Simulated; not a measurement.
Input:

Input:
```yaml
crystal:
  lattice:
    - [-2.8656772917, 4.3367255617, 2.7546474488]
    - [2.8656772917, -4.3367255617, 2.7546474488]
    - [2.8656772917, 4.3367255617, -2.7546474488]
  atoms:
    - { symbol: S, position: [0.8728196567, 0.792250605, 0.6650702617] }
    - { symbol: S, position: [0.3728196567, 0.707749395, 0.0805690517] }
    - { symbol: S, position: [0.6271803433, 0.292250605, 0.9194309483] }
    - { symbol: S, position: [0.1271803433, 0.207749395, 0.3349297383] }
    - { symbol: Si, position: [0.75, 0.75, 0.0] }
    - { symbol: Si, position: [0.25, 0.25, 0.0] }
kpoints:
  mp_grid: { grid: [7, 7, 7] }
basis: { xc_grid: 2 }
hamiltonian:
  xc: lda
  pseudopotentials: { kind: paw }
scf:
  occupations: { method: gaussian, width: 0.01 }
relax:
  f_tol: 0.002
  max_steps: 60
  cell: { stress_tol: 0.008 }
output: { eigenvalues: true }
```

Output (shortened):

```
Pseudopotential: S, paw, valence charge 6
Pseudopotential: Si, paw, valence charge 4
Functional definition: SPW92
Crystal: 6 atoms, lattice volume = 136.935 Å³
Basis set: ecut = 420 eV, 2675 PW (Γ), exchange–correlation on 80×80×80 points (8 copies of the dense FFT grid, shifted against one another)
Bands: 22, of which v1, the nominal top of the filled ones, is band 16 counted from 1 (15 counted from 0)
Symmetry: 8 space group operations
Space group: Ibam (ITA 72), of the structure as read, at distance tolerance 5.2e-5 Å
k-points: 64 of 343
SCF 1 converged in 6 iterations: F = -4699.185601 eV  dr2 = 2.52e-8
relax step   1: F+E_penalty+E_count = -4699.18560144 eV  Δ(F+E_penalty+E_count) = +0.000e0 eV  max|allowed force component| = 6.340e-3 eV/Å  Δτ_max = 0.0000 Å  P = +0.003 GPa  Ω = 136.935 Å³  (6 SCF iters, dr2 threshold 1.00e-7 eV, accepted)
Crystal: 6 atoms, lattice volume = 136.816 Å³
Basis set: ecut = 420 eV, 2663 PW (Γ), exchange–correlation on 80×80×80 points (8 copies of the dense FFT grid, shifted against one another)
SCF 2 converged in 6 iterations: F = -4699.185636 eV  dr2 = 3.86e-12
relax step   2: F+E_penalty+E_count = -4699.18563566 eV  Δ(F+E_penalty+E_count) = -3.422e-5 eV  max|allowed force component| = 3.090e-3 eV/Å  Δτ_max = 0.0012 Å  P = +0.001 GPa  Ω = 136.816 Å³  energy of the carried Pulay correction = +1.512e-5 eV  (6 SCF …
Crystal: 6 atoms, lattice volume = 136.870 Å³
Basis set: ecut = 420 eV, 2667 PW (Γ), exchange–correlation on 80×80×80 points (8 copies of the dense FFT grid, shifted against one another)
SCF 3 converged in 6 iterations: F = -4699.185636 eV  dr2 = 7.41e-13
relax step   3: F+E_penalty+E_count = -4699.18563640 eV  Δ(F+E_penalty+E_count) = -7.347e-7 eV  max|allowed force component| = 2.352e-4 eV/Å  Δτ_max = 0.0005 Å  P = +0.001 GPa  Ω = 136.870 Å³  energy of the carried Pulay correction = +8.242e-6 eV  (6 SCF …
Crystal: 6 atoms, lattice volume = 136.881 Å³
SCF 4 converged in 6 iterations: F = -4699.185637 eV  dr2 = 4.33e-14
relax step   4: F+E_penalty+E_count = -4699.18563661 eV  Δ(F+E_penalty+E_count) = -2.138e-7 eV  max|allowed force component| = 3.719e-4 eV/Å  Δτ_max = 0.0003 Å  P = +0.001 GPa  Ω = 136.881 Å³  energy of the carried Pulay correction = +6.905e-6 eV  (6 SCF iters, accepted)
Crystal: 6 atoms, lattice volume = 136.929 Å³
Basis set: ecut = 420 eV, 2687 PW (Γ), exchange–correlation on 80×80×80 points (8 copies of the dense FFT grid, shifted against one another)
SCF 5 converged in 7 iterations: F = -4699.185638 eV  dr2 = 2.87e-13
relax step   5: F+E_penalty+E_count = -4699.18563786 eV  Δ(F+E_penalty+E_count) = -1.250e-6 eV  max|allowed force component| = 1.426e-3 eV/Å  Δτ_max = 0.0021 Å  P = +0.000 GPa  Ω = 136.929 Å³  energy of the carried Pulay correction = +7.597e-7 eV  (7 SCF iters, accepted)
Crystal: 6 atoms, lattice volume = 136.922 Å³
Basis set: ecut = 420 eV, 2691 PW (Γ), exchange–correlation on 80×80×80 points (8 copies of the dense FFT grid, shifted against one another)
SCF 6 converged in 6 iterations: F = -4699.185484 eV  dr2 = 4.06e-11
relax step   6: F+E_penalty+E_count = -4699.18548439 eV  Δ(F+E_penalty+E_count) = +1.535e-4 eV  max|allowed force component| = 2.443e-2 eV/Å  Δτ_max = 0.0040 Å  P = -0.091 GPa  Ω = 136.922 Å³  energy of the carried Pulay correction = +1.656e-6 eV  (6 SCF …
Crystal: 6 atoms, lattice volume = 136.907 Å³
SCF 7 converged in 7 iterations: F = -4699.185642 eV  dr2 = 1.37e-12
relax step   7: F+E_penalty+E_count = -4699.18564237 eV  Δ(F+E_penalty+E_count) = -4.505e-6 eV  max|allowed force component| = 3.233e-5 eV/Å  Δτ_max = 0.0002 Å  P =  0.000 GPa  Ω = 136.907 Å³  energy of the carried Pulay correction = +3.568e-6 eV  (7 SCF iters, accepted)
Crystal: 6 atoms, lattice volume = 136.914 Å³
SCF 8 converged in 6 iterations: F = -4699.185642 eV  dr2 = 1.34e-13
relax step   8: F+E_penalty+E_count = -4699.18564195 eV  Δ(F+E_penalty+E_count) = +4.162e-7 eV  max|allowed force component| = 4.567e-5 eV/Å  Δτ_max = 0.0006 Å  P = +0.000 GPa  Ω = 136.914 Å³  energy of the carried Pulay correction = +2.736e-6 eV  (6 SCF iters, accepted)
Crystal: 6 atoms, lattice volume = 136.914 Å³
SCF 9 converged in 10 iterations: F = -4699.185644 eV  dr2 = 4.66e-17
relax step   9: F+E_penalty+E_count = -4699.18564398 eV  Δ(F+E_penalty+E_count) = -2.025e-6 eV  max|allowed force component| = 3.953e-5 eV/Å  Δτ_max = 0.0000 Å  P = +0.000 GPa  Ω = 136.914 Å³  stress off target by 1.21e-3 GPa  SCF on the basis re-selected at …
SCF converged after 10 iterations
Stability not checked: this state was not tested for a lower state beside it, because too few of the mixer's solves of this state at the end of the SCF gave a …
Free energy (F): -4699.185644 eV
Harris-Foulkes:  -4699.185644 eV  (|F-HF|=9.09e-13)
Internal energy: -4699.185644 eV  (E = F + TS)
E sigma→0 (E₀):  -4699.185644 eV
Fermi energy:    4.710227 eV
--- Per-component energies (eV) ---
  E_band       = -68.166133
  E_kinetic    = 516.321284
  E_local      = -777.494336  (includes V_loc(G=0)·N_el)
  E_nonlocal   = 170.373608
  E_hartree    = 248.884226
  E_xc         = -496.034805
  E_vxc        = -447.085213  (∫ρ·V_xc dr)
  E_paw        = -3247.661734  (= ΣΔE_a)
  E_vpaw       = -28.049943  (= ΣTr[D̂ρ^β])
  E_aug_tail   = 0.000016  (compensation charges beyond the density's cutoff)
  E_ewald      = -1114.355353
  E_core_change = 0.781452  (= ΣΔE_core)
  E_smearing   =  0.000000  (= −TS)
  E_closure    = 0.000000  (closes the sum)
  Σ components = -4699.185644   (vs F -4699.185644, Δ=0.00e0)
--- Forces (eV/Å), atoms counted from 1 ---
  atom   1  S     -0.00002768    -0.00003953     0.00000000
  atom   2  S      0.00002768    -0.00003953     0.00000000
  atom   3  S     -0.00002768     0.00003953     0.00000000
  atom   4  S      0.00002768     0.00003953     0.00000000
  atom   5  Si     0.00000000     0.00000000     0.00000000
  atom   6  Si     0.00000000     0.00000000     0.00000000
  max |Σ_I F_I| component: 2.17e-19 eV/Å
--- Stress (GPa, compression-positive) ---
        0.000672       0.000000       0.000000
        0.000000      -0.001211       0.000000
        0.000000       0.000000       0.001139
  P = ⅓ Tr σ = 0.0002 GPa (0.002 kbar)
--- Band table (eV; the first three rows and the last of 64) ---
  k-point 0: bands = ["-11.3499", "-9.0886", "-8.5520", "-8.2311", "-4.1177", "-2.6134", "-1.6943", "-0.7303", "-0.6750", "0.1880", "0.2842", "1.6550", "1.9455", "2.6880", "2.7711", "2.9996", "6.5555", "7.2925", "7.2986", "9.3332", "9.7573", "9.7883"]
  k-point 1: bands = ["-11.3156", "-9.0953", "-8.5856", "-8.2838", "-4.1422", "-2.5502", "-1.6660", "-0.7172", "-0.5972", "0.2164", "0.4002", "1.7157", "1.8866", "2.4442", "2.7804", "2.9456", "6.7875", "7.3793", "7.5651", "8.9793", "9.2795", "9.6431"]
  k-point 2: bands = ["-11.2330", "-9.1057", "-8.6985", "-8.3724", "-4.1945", "-2.4105", "-1.5529", "-0.7666", "-0.3129", "0.1820", "0.8089", "1.5563", "1.7200", "1.9846", "2.7516", "3.1513", "7.3570", "7.3988", "8.0076", "8.3893", "8.8703", "9.0215"]
  k-point 63: bands = ["-11.0293", "-9.1502", "-8.8254", "-8.6963", "-4.4080", "-2.0671", "-0.9607", "-0.2610", "0.1766", "0.8622", "0.9930", "1.2368", "1.3111", "1.4091", "2.0024", "3.3818", "6.0627", "7.1506", "7.3841", "8.6904", "8.7873", "9.2077"]
--- Relaxed structure (8 steps of the walk, 7 accepted, 1 SCFs on fresh bases) ---
  F+E_penalty+E_count = -4699.18564398 eV   max|allowed force component| = 3.953e-5 eV/Å   (the final SCF, on the basis selected at the relaxed cell)
  cell:  # Å, volume = 136.9136 Å³
    - [-2.87392595332986, 4.325163852103363, 2.753648110669261]
    - [2.87392595332986, -4.325163852103363, 2.753648110669261]
    - [2.87392595332986, 4.325163852103363, -2.753648110669261]
  atoms:
    - { symbol: S, position: [0.8725207256823231, 0.792650208880546, 0.665170934562869] }
    - { symbol: S, position: [0.372520725682323, 0.7073497911194541, 0.07987051680177715] }
    - { symbol: S, position: [0.627479274317677, 0.29265020888054594, 0.920129483198223] }
    - { symbol: S, position: [0.12747927431767697, 0.20734979111945415, 0.3348290654371311] }
    - { symbol: Si, position: [0.7500000000000001, 0.7500000000000001, 0.0] }
    - { symbol: Si, position: [0.25, 0.25, 0.0] }
```

Cost: roughly 110 core-seconds on shared cores.

The LDA relaxation kept the symmetry of its start. A crystal of weakly bound chains computed without a dispersion correction: the cell and the soft elastic constants depend strongly on that.

Potentials: the later of the program's two PAW sets.

The program is a plane-wave DFT code.
